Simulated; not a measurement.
Cr$_{2}$N:
```xyz
3
Lattice="2.9904 0.0000 0.0000 -1.4952 2.5897 0.0000 0.0000 0.0000 30.0000" Properties=species:S:1:pos:R:3 pbc="T T F"
Cr     1.4952     0.8632    13.9616
N      0.0000     0.0000    15.0000
Cr     0.0000     1.7265    16.0384
```
The run is spin-polarised; directions of the spins, atom by atom: ↓ 0 ↑.
Free-standing layer in the xy plane with vacuum along z and no interaction between images.

Relaxed with r²SCAN+D4.

Problem. All from r²SCAN+D4 (plane waves, PAW), unless another level is named. Give the electronic character.

Solution. metallic.

Problem. What about the work function?

Solution. 4.38 eV.

Space group P-3m1 (1T M2X-type). The layer was typed in or built on a layer type; whether it exists free-standing was not checked. Symmetry was held in the r²SCAN+D4 relaxation, as lowered by the spin order; whether a distortion lowers the energy is not shown. Magnetic state: antiferromagnetic, chosen from 2 collinear starts compared on coarse meshes (ties went to the first, and starts can fall back to one state), not a proven ground state. The program gave a warning on the electronic state, which may not be the lowest. No Hubbard U is applied.

Potentials: the later of the program's two PAW sets.
